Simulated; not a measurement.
One starting cell of ZrN (a generated cell, ZrN placed in the AFLOW prototype AB_oF8_69_a_b (B24, as in TlF)) was relaxed twice with the program (plane waves, PAW, scalar-relativistic): with PBEsol at 420 eV and with PBE at 420 eV. The PBEsol result:

```
CELL_PARAMETERS angstrom
      0.00000     2.27641     2.27641
      2.27641     0.00000     2.27641
      2.27641     2.27641     0.00000
ATOMIC_POSITIONS crystal
  Zr 0.00000 0.00000 0.00000
  N  0.50000 0.50000 0.50000
```

| quantity | PBEsol | PBE |
|---|---|---|
| space group | Fm-3m | Fm-3m |
| volume (Å³/atom) | 11.80 | ? |
| a (Å) | 4.553 | ? |
| gap (eV, no spin-orbit coupling) | 0.00 | ? |

Fill in the PBE column.


- volume (Å³/atom), PBE: 12.13
- a (Å), PBE: 4.595
- gap (eV, no spin-orbit coupling), PBE: 0.00

Both levels end in the same structure; PBE's volume is 2.8 % larger. Neither column is exact.

No spin polarisation in the result. The relaxed primitive cell holds an odd number of electrons. A magnetic state may lie lower.

The run could not lose the symmetry of its start.

All atoms sit on sites fixed by symmetry, so only the cell could relax.

The program is a first-principles code.
